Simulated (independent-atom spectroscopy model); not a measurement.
# X-ray reflectivity of Bi₂Se₃ / SiC / SrTiO₃

Simulated: specular X-ray reflectivity by Parratt recursion with Névot-Croce roughness and Henke factors; no beam divergence or background; θ is the grazing angle of incidence, not 2θ. Photon energy 8047.8 eV; layers from the top.

| layer | density (g/cm³) | thickness (nm) | roughness of its top (nm) |
| --- | --- | --- | --- |
| Bi₂Se₃ | 5.8 | 1.86 | 0.62 |
| SiC | 3.06 | 33 | 0.4 |
| SrTiO₃ | 5.12 | substrate | 0.28 |

| θ (°) | log₁₀ R |
| --- | --- |
| 0.08 | -0.02 |
| 0.11 | -0.02 |
| 0.14 | -0.03 |
| 0.17 | -0.04 |
| 0.2 | -0.05 |
| 0.23 | -0.07 |
| 0.26 | -0.16 |
| 0.29 | -0.20 |
| 0.32 | -1.55 |
| 0.35 | -0.89 |
| 0.38 | -1.40 |
| 0.41 | -2.31 |
| 0.44 | -1.53 |
| 0.47 | -1.71 |
| 0.5 | -2.57 |
| 0.53 | -2.16 |
| 0.56 | -1.94 |
| 0.59 | -2.28 |
| 0.62 | -2.89 |
| 0.65 | -2.40 |
| 0.68 | -2.29 |
| 0.71 | -2.65 |
| 0.74 | -3.11 |
| 0.77 | -2.67 |
| 0.8 | -2.58 |
| 0.83 | -2.91 |
| 0.86 | -3.35 |
| 0.89 | -2.95 |
| 0.92 | -2.84 |
| 0.95 | -3.12 |
| 0.98 | -3.59 |
| 1.01 | -3.24 |
| 1.04 | -3.08 |
| 1.07 | -3.31 |
| 1.1 | -3.83 |
| 1.13 | -3.55 |
| 1.16 | -3.33 |
| 1.19 | -3.49 |
| 1.22 | -4.02 |
| 1.25 | -3.90 |
| 1.28 | -3.59 |
| 1.31 | -3.67 |
| 1.34 | -4.18 |
| 1.37 | -4.29 |
| 1.4 | -3.87 |
| 1.43 | -3.87 |
| 1.46 | -4.31 |
| 1.49 | -4.75 |
| 1.52 | -4.20 |
| 1.55 | -4.09 |

The reflectivity stays below one half from 0.32° on. Away from its ends the grid shows 11 minima deeper than 0.02 in log₁₀ R, and log₁₀ R is -4.1 at 1.55°.
